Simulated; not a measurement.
The slice is one period of a {110} plane through atoms; its size isn't given.

Level of theory: r2SCAN (plane waves to 500 eV, PAW, scalar-relativistic). Near the nuclei the fields are pseudised (PAW); where an atom keeps semicore shells as valence, they peak there.

```
|3344555555443322221111112222334455555544|
|5555555555443322111111111122334455555555|
|5555555544443322111100111122334444555555|
|5555554444332211110000001111223344445555|
|4444444433222211000000000011222233444444|
|4433333322221111000000000011112222333333|
|3333332222111100000000000000111122223333|
|3333332222111100000000000000111122223333|
|4444443322221111000000000011112222334444|
|6666554433222211000000000011222233445566|
|8877776644332211111100111111223344667777|
|9988887755443322111111111122334455778888|
|9999887766443322111111111122334466778899|
|9999998866443322111111111122334466889999|
|9999887766443322111111111122334466778899|
|9988887755443322111111111122334455778888|
|8877776644332211111100111111223344667777|
|6666554433222211000000000011222233445566|
|4444443322221111000000000011112222334444|
|3333332222111100000000000000111122223333|
|3333332222111100000000000000111122223333|
|4433333322221111000000000011112222333333|
|4444444433222211000000000011222233444444|
|5555554444332211110000001111223344445555|
|5555555544443322111100111122334444555555|
|5555555555443322111111111122334455555555|
|3344555555443322221111112222334455555544|
|1133555555443333221111112233334455555533|
```
Scale: ten equal steps from -1.75 (start of '0') to 1.32 (end of '9'), in the order '0123456789'. Values: log₁₀ of the valence density in e/Å³. The map has 20 points along u (two characters each, u = 0 at the left) and 28 along v (v = 0 in the bottom row). The scale is logarithmic, as a density can span decades between atoms and voids.

```
|xxx899851000158998xx|
|xx79997410001479997x|
|88999863100013689998|
|99998752000002578999|
|99887531000001357889|
|66553210000000123556|
|11111000000000001111|
|11000000000000000001|
|22111000000000001112|
|44321100000000011234|
|66542110000000112456|
|xx65321000000012356x|
|xxx642100000001246xx|
|xxx642100000001246xx|
|xxx642100000001246xx|
|xx65321000000012356x|
|66542110000000112456|
|44321100000000011234|
|22111000000000001112|
|11000000000000000001|
|11111000000000001111|
|66553210000000123556|
|99887531000001357889|
|99998752000002578999|
|88999863100013689998|
|xx79997410001479997x|
|xxx899851000158998xx|
|xxx799851000158997xx|
```
Scale: ten equal steps from 0.01 (start of '0') to 0.88 (end of '9'), in the order '0123456789'. Values: electron localisation function (ELF). The map has 20 points along u (one character each, u = 0 at the left) and 28 along v (v = 0 in the bottom row). Points within 0.5 Å of a nucleus are blanked (x), as the pseudised field means little there.

**Question.** Which relaxed crystal do these maps come from?
A) AgBr (rock salt)
B) NaI (rock salt)
C) PbSe (rock salt)

**Answer.** A, AgBr (rock salt). Atoms on the slice: Br at (0.00, 0.00); Ag at (0.00, 0.50)

All were relaxed with their symmetry unable to fall. Spin-orbit coupling is left out.
